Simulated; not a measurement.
CdSiN2:
```
CdSiN2
1.0
    1.44697     0.83541     5.46550
   -1.44697     0.83541     5.46550
    0.00000    -1.67082     5.46550
Cd Si N
1 1 2
Direct
  0.00000   0.00000   0.00000
  0.50000   0.50000   0.50000
  0.77374   0.77374   0.77374
  0.22626   0.22626   0.22626
```

Relaxed with PBEsol.

Give the optical modes at the zone centre with their infrared activity from DFPT, the unnamed program at the PBEsol level (PAW).

Transverse frequencies, without the LO–TO term; a row sums one degenerate level.

| ω (cm⁻¹) | degeneracy | IR ((D/Å)²/amu) | activity | symmetry |
|---|---|---|---|---|
| 69 | 2 | 8.18 | IR | Eu |
| 268 | 1 | 13.73 | IR | A2u |
| 407 | 2 | 0.00 | IR-inactive | Eg |
| 453 | 2 | 94.61 | IR | Eu |
| 657 | 1 | 30.85 | IR | A2u |
| 673 | 1 | 0.00 | IR-inactive | A1g |

How high does the top mode go among those that the LO–TO term moves?

744 cm⁻¹ for q along x, 744 cm⁻¹ for q along y, 772 cm⁻¹ for q along z.

Space group R-3m. The start of the workflow was typed in or built on a structure type; neither database checked (COD, Materials Project) lists it. Its standing as an ambient phase is unchecked. The cell was relaxed with PBEsol under the symmetry of its start; of distortions, only those at the zone centre were tested.

Potentials: the earlier of the program's two PAW sets. The files were generated under PBE; for other functionals the program regenerates the frozen cores, and for LDA and PBEsol the local potential too.
